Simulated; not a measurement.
EuCuBi:
```
CELL_PARAMETERS angstrom
      4.60068     0.00000     0.00000
     -2.30034     3.98430     0.00000
      0.00000     0.00000     8.58672
ATOMIC_POSITIONS crystal
  Eu 0.00000 0.00000 0.50000
  Eu 0.00000 0.00000 0.00000
  Cu 0.33333 0.66667 0.75000
  Cu 0.66667 0.33333 0.25000
  Bi 0.66667 0.33333 0.75000
  Bi 0.33333 0.66667 0.25000
```
The run started spin-polarised and ended ferromagnetic.

Relaxed with r²SCAN. Special points in fractions of this cell's reciprocal vectors: Γ (0.000, 0.000, 0.000); M (0.500, 0.000, 0.000); K (0.333, 0.333, 0.000); A (0.000, 0.000, 0.500); L (0.500, 0.000, 0.500); H (0.333, 0.333, 0.500).

Problem. List the band energies nearest the Fermi level at these points for r²SCAN in a plane-wave PAW code.

Solution. In eV from the Fermi level; about four levels below and three above (degenerate sets whole), none deeper than 8.9 eV; points with the same levels are listed once.

```tsv
k	below	above
Γ ↑	-0.36 -0.36 -0.34 -0.34	0.02 0.12 0.43
M ↑	-0.32 -0.29 -0.25 -0.20	0.08 2.14 3.01
K ↑	-0.36 -0.36 -0.35 -0.32 -0.31	1.06 1.06 2.30 2.30
A ↑	-0.10 -0.10 -0.10 -0.10	0.59 0.59 1.87 1.87 1.87 1.87
L ↑	-0.30 -0.30 -0.29 -0.29	0.05 0.05 1.37 1.37
H ↑	-0.33 -0.33 -0.32 -0.32	0.35 0.35 2.90 2.90
Γ ↓	-2.98 -1.05 -0.85 -0.85	0.10 0.10 0.42
M ↓	-2.39 -1.80 -1.70 -1.67	0.24 0.61 2.31
K ↓	-3.05 -3.05 -2.82 -1.58 -1.58	1.53 1.53 2.81 2.81
A ↓	-0.47 -0.47 -0.47 -0.47	0.66 0.66 2.49 2.49 2.49 2.49
L ↓	-2.11 -2.11 -1.42 -1.42	0.55 0.55 1.60 1.60
H ↓	-3.07 -3.07 -3.07 -3.07 -1.35 -1.35	0.81 0.81 3.70 3.70
```

Space group P6_3/mmc. The first step of the workflow began from a Materials Project structure, measured or hypothetical; the Crystallography Open Database copy checked does not list it. With Cu and Bi taken as one species the cell has the higher symmetry P6/mmm, so it may be an ordered model of a mixed-site phase. Its standing as an ambient phase is unchecked. Symmetry was held in the r²SCAN relaxation; whether a distortion lowers the energy is not shown. The final state is ferromagnetic, chosen from 2 collinear starts compared on coarse meshes (ties went to the first, and starts can fall back to one state), not a proven ground state. The 4f shell is in the valence, and the state reached may lie above the lowest one. Other orbital occupations within this spin state were not tried. No Hubbard U is applied. Spin–orbit coupling is left out wherever it is not named.

Potentials: the later of the program's two PAW sets.
